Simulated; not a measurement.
A run. Input:

Input:
```yaml
crystal:
  lattice:
    - [3.9112479444, 0.0, 0.0]
    - [-1.9556239722, 3.3872400803, 0.0]
    - [0.0, 0.0, 8.96048]
  atoms:
    - { symbol: Mg, position: [0.2802, 0.0, 0.3333333333] }
    - { symbol: Mg, position: [0.0, 0.2802, 0.6666666667] }
    - { symbol: Mg, position: [0.7198, 0.7198, 0.0] }
    - { symbol: S, position: [0.5111, 0.0, 0.8333333333] }
    - { symbol: S, position: [0.0, 0.5111, 0.1666666667] }
    - { symbol: S, position: [0.4889, 0.4889, 0.5] }
kpoints:
  mp_grid: { grid: [7, 7, 3] }
hamiltonian:
  xc: r2scan
  pseudopotentials: { kind: paw }
scf:
  occupations: { method: gaussian, width: 0.05 }
relax:
  f_tol: 0.02
  max_steps: 150
  cell: {}
output: { eigenvalues: true }
```

Output (shortened):

```
Pseudopotential: Mg, paw, valence charge 10
Pseudopotential: S, paw, valence charge 6
Functional definition: r2SCAN
Crystal: 6 atoms, lattice volume = 118.711 Å³
Basis set: ecut = 500 eV, 2991 PW (Γ), exchange–correlation on 120×120×288 points (64 copies of the dense FFT grid, shifted against one another)
Bands: 30, of which v1, the nominal top of the filled ones, is band 24 counted from 1 (23 counted from 0)
Symmetry: 6 space group operations
Space group: P3121 (ITA 152), of the structure as read, at distance tolerance 4.9e-5 Å
k-points: 20 of 147 (time reversal used)
SCF 1 converged in 6 iterations: F = -8504.418204 eV  dr2 = 3.46e-8
relax step   1: F+E_penalty+E_count = -8504.41820365 eV  Δ(F+E_penalty+E_count) = +0.000e0 eV  max|allowed force component| = 2.286e0 eV/Å  Δτ_max = 0.0000 Å  P = +6.012 GPa  Ω = 118.711 Å³  (6 SCF iters, dr2 threshold 1.00e-7 eV, accepted)
Crystal: 6 atoms, lattice volume = 110.598 Å³
Basis set: ecut = 500 eV, 2829 PW (Γ), exchange–correlation on 120×120×288 points (64 copies of the dense FFT grid, shifted against one another)
SCF 2 converged in 6 iterations: F = -8505.637955 eV  dr2 = 1.82e-7
relax step   2: F+E_penalty+E_count = -8505.63795520 eV  Δ(F+E_penalty+E_count) = -1.220e0 eV  max|allowed force component| = 1.593e0 eV/Å  Δτ_max = 0.1911 Å  P = +3.655 GPa  Ω = 110.598 Å³  energy of the carried Pulay correction = +1.337e-3 eV  (6 SCF iters, …
Crystal: 6 atoms, lattice volume = 106.859 Å³
Basis set: ecut = 500 eV, 2745 PW (Γ), exchange–correlation on 120×120×288 points (64 copies of the dense FFT grid, shifted against one another)
SCF 3 converged in 6 iterations: F = -8506.303324 eV  dr2 = 1.65e-7
relax step   3: F+E_penalty+E_count = -8506.30332354 eV  Δ(F+E_penalty+E_count) = -6.654e-1 eV  max|allowed force component| = 9.740e-1 eV/Å  Δτ_max = 0.1948 Å  P = +1.979 GPa  Ω = 106.859 Å³  energy of the carried Pulay correction = +2.009e-3 eV  (6 SCF …
Crystal: 6 atoms, lattice volume = 105.126 Å³
Basis set: ecut = 500 eV, 2685 PW (Γ), exchange–correlation on 120×120×288 points (64 copies of the dense FFT grid, shifted against one another)
SCF 4 converged in 6 iterations: F = -8506.676122 eV  dr2 = 1.25e-7
relax step   4: F+E_penalty+E_count = -8506.67612157 eV  Δ(F+E_penalty+E_count) = -3.728e-1 eV  max|allowed force component| = 3.545e-1 eV/Å  Δτ_max = 0.2000 Å  P = +0.728 GPa  Ω = 105.126 Å³  energy of the carried Pulay correction = +2.335e-3 eV  (6 SCF …
Crystal: 6 atoms, lattice volume = 105.870 Å³
SCF 5 converged in 6 iterations: F = -8506.729755 eV  dr2 = 5.46e-8
relax step   5: F+E_penalty+E_count = -8506.72975485 eV  Δ(F+E_penalty+E_count) = -5.363e-2 eV  max|allowed force component| = 3.449e-3 eV/Å  Δτ_max = 0.1078 Å  P = -0.168 GPa  Ω = 105.870 Å³  energy of the carried Pulay correction = +2.194e-3 eV  (6 SCF …
Crystal: 6 atoms, lattice volume = 105.631 Å³
SCF 6 converged in 4 iterations: F = -8506.729932 eV  dr2 = 4.40e-8
relax step   6: F+E_penalty+E_count = -8506.72993154 eV  Δ(F+E_penalty+E_count) = -1.767e-4 eV  max|allowed force component| = 5.179e-4 eV/Å  Δτ_max = 0.0016 Å  P = +0.012 GPa  Ω = 105.631 Å³  energy of the carried Pulay correction = +2.239e-3 eV  (4 SCF …
Crystal: 6 atoms, lattice volume = 105.631 Å³
Basis set: ecut = 500 eV, 2685 PW (Γ), exchange–correlation on 108×108×288 points (64 copies of the dense FFT grid, shifted against one another)
SCF 7 converged in 5 iterations: F = -8506.727757 eV  dr2 = 2.24e-11
relax step   7: F+E_penalty+E_count = -8506.72775707 eV  Δ(F+E_penalty+E_count) = +2.174e-3 eV  max|allowed force component| = 5.720e-4 eV/Å  Δτ_max = 0.0000 Å  P = +0.012 GPa  Ω = 105.631 Å³  stress off target by 1.30e-2 GPa  SCF on the basis re-selected at …
SCF converged after 5 iterations
Stability not checked: this state was not tested for a lower state beside it, because too few of the mixer's solves of this state at the end of the SCF gave a …
Free energy (F): -8506.727757 eV
Harris-Foulkes:  -8506.727757 eV  (|F-HF|=1.27e-11)
Internal energy: -8506.727757 eV  (E = F + TS)
E sigma→0 (E₀):  -8506.727757 eV
Fermi energy:    7.979786 eV
--- Per-component energies (eV) ---
  E_band       = -1048.024221
  E_kinetic    = 554.709718
  E_local      = -5001.143508  (includes V_loc(G=0)·N_el)
  E_nonlocal   = 370.745444
  E_hartree    = 1781.744594
  E_xc         = -362.177753
  E_vxc        = -408.768050  (∫ρ·V_xc dr)
  E_paw        = -2718.725469  (= ΣΔE_a)
  E_vpaw       = -148.013021  (= ΣTr[D̂ρ^β])
  E_aug_tail   = -0.000003  (compensation charges beyond the density's cutoff)
  E_vtau       = 20.956147  (kinetic-family band-sum trace: ∫τ·v_τ [+ j·A + Jᵃ·Aᵃ] dr)
  E_ewald      = -3131.472856
  E_core_change = -0.407925  (= ΣΔE_core)
  E_smearing   =  0.000000  (= −TS)
  E_closure    =  0.000000  (closes the sum)
  Σ components = -8506.727757   (vs F -8506.727757, Δ=0.00e0)
--- Forces (eV/Å), atoms counted from 1 ---
  atom   1  Mg     0.00057197     0.00000000     0.00000000
  atom   2  Mg    -0.00028598     0.00049534     0.00000000
  atom   3  Mg    -0.00028598    -0.00049534     0.00000000
  atom   4  S      0.00016082     0.00000000     0.00000000
  atom   5  S     -0.00008041     0.00013927     0.00000000
  atom   6  S     -0.00008041    -0.00013927     0.00000000
  max |Σ_I F_I| component: 1.08e-19 eV/Å
--- Stress (GPa, compression-positive) ---
        0.013029       0.000000       0.000000
        0.000000       0.013029       0.000000
        0.000000       0.000000       0.010184
  P = ⅓ Tr σ = 0.0121 GPa (0.121 kbar)
--- Band table (eV; the first three rows and the last of 20) ---
  k-point 0: bands = ["-71.3886", "-71.3884", "-71.3884", "-36.4923", "-36.4923", "-36.4879", "-36.4879", "-36.4879", "-36.4879", "-36.4873", "-36.4873", "-36.4873", "-7.0250", "-6.0977", "-6.0977", "2.3046", "2.3046", "5.6752", "5.6753", "5.6753", "5.6754", …
  k-point 1: bands = ["-71.3886", "-71.3885", "-71.3884", "-36.4937", "-36.4900", "-36.4881", "-36.4881", "-36.4881", "-36.4876", "-36.4876", "-36.4874", "-36.4874", "-6.9010", "-6.5574", "-5.7377", "1.4095", "3.7615", "5.3322", "5.5544", "5.5544", "5.8775", …
  k-point 2: bands = ["-71.3886", "-71.3884", "-71.3884", "-36.4921", "-36.4921", "-36.4889", "-36.4884", "-36.4884", "-36.4883", "-36.4879", "-36.4875", "-36.4874", "-6.8442", "-5.9714", "-5.9683", "2.4142", "2.4225", "4.6810", "5.0856", "5.1072", "5.2823", …
  k-point 19: bands = ["-71.3883", "-71.3883", "-71.3883", "-36.4926", "-36.4924", "-36.4916", "-36.4913", "-36.4902", "-36.4901", "-36.4895", "-36.4889", "-36.4887", "-5.5218", "-5.4408", "-5.2911", "2.0473", "2.1427", "2.7200", "2.8465", "3.6824", "3.6860", …
--- Relaxed structure (6 steps of the walk, 6 accepted, 1 SCFs on fresh bases) ---
  F+E_penalty+E_count = -8506.72775707 eV   max|allowed force component| = 5.720e-4 eV/Å   (the final SCF, on the basis selected at the relaxed cell)
  cell:  # Å, volume = 105.6313 Å³
    - [3.6790631835713152, -1.71851244937999e-17, -2.7742560035090222e-17]
    - [-1.8395315917856576, 3.186162179100811, 1.3871280017545117e-17]
    - [-6.355686417195334e-17, 0.0, 9.011302170975178]
  atoms:
    - { symbol: Mg, position: [0.3332852127613441, -1.1564373117380685e-18, 0.3333333333333333] }
    - { symbol: Mg, position: [3.9272432126957404e-17, 0.3332852127613441, 0.6666666666666666] }
    - { symbol: Mg, position: [0.6667147872386562, 0.6667147872386562, -1.4852762542425392e-18] }
    - { symbol: S, position: [0.33333924564949613, -1.1021063557476078e-17, 0.8333333333333335] }
    - { symbol: S, position: [2.8792141278321226e-18, 0.33333924564949613, 0.16666666666666666] }
    - { symbol: S, position: [0.6666607543505041, 0.6666607543505041, 0.5] }
```

Cost: about 2.0 core-minutes (a rough figure) on shared cores.

The cell was relaxed with r²SCAN under the symmetry of its start, P3121, and ended in rock salt (space group Fm-3m).

Potentials: the later of the program's two PAW sets.

The program is a plane-wave DFT code.
